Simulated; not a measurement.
**AlGaN₂: other elements on the same sites**

All numbers below come from an electronic-structure code, DFT r2SCAN, scalar-relativistic, plane waves, PAW. (500 eV cutoff, 8×8×6 k-mesh, Gaussian smearing of 0.02 eV, no spin polarisation)

The relaxed crystal:

```
Al Ga N
1.0
     3.13853    0.00000    0.00000
     0.00000    3.13853    0.00000
     0.00000    0.00000    4.42236
Al Ga N
1 1 2
Direct
  0.50000 0.50000 0.50000
  0.00000 0.00000 0.00000
  0.50000 0.00000 0.73908
  0.00000 0.50000 0.26092
```

Each substitution replaces an element on all its sites; cell and atoms are then relaxed within the symmetry of the start. The crystals needn't be the stable forms of their compositions. Lengths are those of the primitive cell. Mesh and smearing follow each crystal's size and gap, and all runs are without spin polarisation.

Spin-orbit coupling is left out, which matters for the bands and energies of heavy elements.

Q: Give the relaxed structure after Ga→Sb.

A:
```
Al Sb N
1.0
     3.29161    0.00000    0.00000
     0.00000    3.29161    0.00000
     0.00000    0.00000    5.15859
Al Sb N
1 1 2
Cartesian
  1.6458 1.6458 2.5793
  0.0000 0.0000 0.0000
  1.6458 0.0000 3.5536
  0.0000 1.6458 1.6050
```
The structure is tetragonal, space group P-4m2 (No. 115). Conventional cell: a = 3.292 Å, b = 3.292 Å, c = 5.159 Å, α = 90.00°, β = 90.00°, γ = 90.00°. Al (site symmetry -4m2) is surrounded by 4 N at 1.91 Å. Sb (site symmetry -4m2) is surrounded by 4 N at 2.30 Å. N (site symmetry 2mm) has 2 Al at 1.91 Å as nearest neighbours.

Q: Give the relaxed structure after Ga→B, N→P.

A:
```
Al B P
1.0
     3.49040    0.00000    0.00000
     0.00000    3.49040    0.00000
     0.00000    0.00000    5.21680
Al B P
1 1 2
Direct
  0.50000 0.50000 0.50000
  0.00000 0.00000 0.00000
  0.50000 0.00000 0.79090
  0.00000 0.50000 0.20910
```
Symmetry: P-4m2, No. 115, tetragonal system. Conventional cell: a = 3.490 Å, b = 3.490 Å, c = 5.217 Å, α = 90.00°, β = 90.00°, γ = 90.00°. Al (site symmetry -4m2) has 4 P at 2.31 Å as nearest neighbours. B (site symmetry -4m2) is surrounded by 4 P at 2.06 Å. P (site symmetry 2mm) has 2 B at 2.06 Å and 2 Al at 2.31 Å as nearest neighbours.

Time and hardware: 7 of the runs behind this (inputs of 4 atoms) took 27 s to 2.1 min of wall time each (median 57 s), on one thread of Arm Neoverse V2. Launch command: `dft run input.yaml --threads 1 --pin off --max-ram 2560MiB --backend cpu --events-out ev --progress --plain --runs-dir out`. The hosts were shared with other jobs. The program was a development build.
